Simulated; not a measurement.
Input:

SiGeC₂:
```xyz
4
Lattice="3.1560 0.0000 0.0000 0.0000 3.1560 0.0000 0.0000 0.0000 4.4531" Properties=species:S:1:pos:R:3 pbc="T T T"
Si     0.0000     0.0000     0.0000
C      1.5780     0.0000     1.0525
Ge     1.5780     1.5780     2.2266
C      0.0000     1.5780     3.4006
```

This is the PBEsol-relaxed structure. Cartesian axes are those of the cell as given.

**Question.** All from PBEsol (plane waves, PAW), unless another level is named. Predict the band gap.

**Answer.** 1.38 eV (indirect).

**Question.** Give the gap with spin–orbit coupling.

**Answer.** 1.36 eV.

**Question.** What about the hole effective mass, band 2 of 2 at the edge?

**Answer.** 0.19 along x, 0.51 along z (mₑ).

**Question.** Give the weight of the valence-edge state by species (Voronoi cells).

**Answer.** C 80 %, Ge 10 %, Si 10 %.

Space group P-4m2. The start of the workflow was typed in or built on a structure type; neither database checked (COD, Materials Project) lists it. Its standing as an ambient phase is unchecked. The cell was relaxed with PBEsol under the symmetry of its start; of distortions, only those at the zone centre were tested. Spin–orbit coupling is left out wherever it is not named.

Potentials: the earlier of the program's two PAW sets. The files were generated under PBE; for other functionals the program regenerates the frozen cores, and for LDA and PBEsol the local potential too.
